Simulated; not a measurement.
ZrS2:
```xyz
3
Lattice="3.5957 0.0000 0.0000 -1.7978 3.1139 0.0000 0.0000 0.0000 5.6526" Properties=species:S:1:pos:R:3 pbc="T T T"
Zr     0.0000     0.0000     0.0000
S      0.0000     2.0760     1.4514
S      1.7978     1.0380     4.2012
```

Relaxed with LDA. Special points in fractions of this cell's reciprocal vectors: Γ (0.000, 0.000, 0.000); M (0.500, 0.000, 0.000); K (0.333, 0.333, 0.000); A (0.000, 0.000, 0.500); L (0.500, 0.000, 0.500); H (0.333, 0.333, 0.500).

List the band energies nearest the valence-band maximum at these points for plane-wave PAW LDA.

In eV from the valence-band maximum; about four levels below and three above (degenerate sets whole), none deeper than 8.9 eV; points with the same levels are listed once.

| k | below | above |
|---|---|---|
| Γ | -3.10 -3.10 -0.24 -0.24 0.00 | 1.29 1.29 1.98 |
| M | -2.88 -2.76 -2.31 -1.53 | 0.71 3.19 3.56 |
| K | -3.86 -3.86 -2.43 -2.43 -1.62 | 2.00 3.06 3.06 |
| A | -3.03 -3.03 -2.37 -0.47 -0.47 | 1.23 1.23 2.46 |
| L | -3.01 -2.66 -1.08 -0.87 | 0.47 3.17 3.54 |
| H | -3.36 -2.51 -2.08 -2.08 | 2.15 2.57 2.57 |

Space group P-3m1 (CdI2 type). The LDA relaxation kept the symmetry of its start. The run is not spin-polarised. A crystal of weakly bound layers computed without a dispersion correction: the cell and the soft elastic constants depend strongly on that. Spin–orbit coupling is left out wherever it is not named.

Potentials: the later of the program's two PAW sets.
